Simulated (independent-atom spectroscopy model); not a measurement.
**Nb₄FeSi: ion backscattering**

Material: Nb₄FeSi, density 7.736 g/cm³ (from a DFT-relaxed cell). Simulated ion backscattering from a thin film (Rutherford cross sections with L'Ecuyer screening, mean atomic weights, no energy loss or resonances); ideal resolution, and atoms about as light as the ion give no peak.

Input settings:

```yaml
task: "rbs"
elements: ["Nb", "Fe", "Si"]
counts: [4, 1, 1]
density: 7.736   # g/cm^3
ion: "He"
ion_energy: 1.5   # MeV
scattering_angle: 150   # deg
```

Conditions: 1.5 MeV ⁴He ions, scattering angle 150°.

| energy (keV) | assignment | relative intensity | kinematic factor | cross section (b/sr) |
| --- | --- | --- | --- | --- |
| 878 | Si | 2.8 | 0.5852 | 0.499 |
| 1147 | Fe | 10.0 | 0.7649 | 1.76 |
| 1277 | Nb | 100.0 | 0.8514 | 4.39 |

Q: How do the shares of the listed intensity compare with the atomic fractions?

A: Nb: 88.6 % of the intensity, 66.7 % of the atoms; Fe: 8.9 % of the intensity, 16.7 % of the atoms; Si: 2.5 % of the intensity, 16.7 % of the atoms. The Rutherford cross section grows roughly as Z².
